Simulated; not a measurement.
Sheets of one type (P-4m2), r²SCAN+D4 in a plane-wave PAW code; HSE06 gaps on those cells.

```csv
layer,a (Å),thickness (Å)
P,4.830,1.40
Sn,?,?
Bi,6.745,2.09
Ge,5.649,0.28
```

### Question
Fill in the missing entries.

### Answer

- Sn, a (Å): 6.631
- Sn, thickness (Å): 0.51

All cells were relaxed under the symmetry of their starts (and spin orders); stability against distortions was not tested throughout. Spin–orbit coupling is left out wherever it is not named. Constructed layers (a layer type filled with these elements): P, P-4m2 layer; Sn, P-4m2 layer; Bi, P-4m2 layer; Ge, P-4m2 layer.

Potentials: the later of the program's two PAW sets.
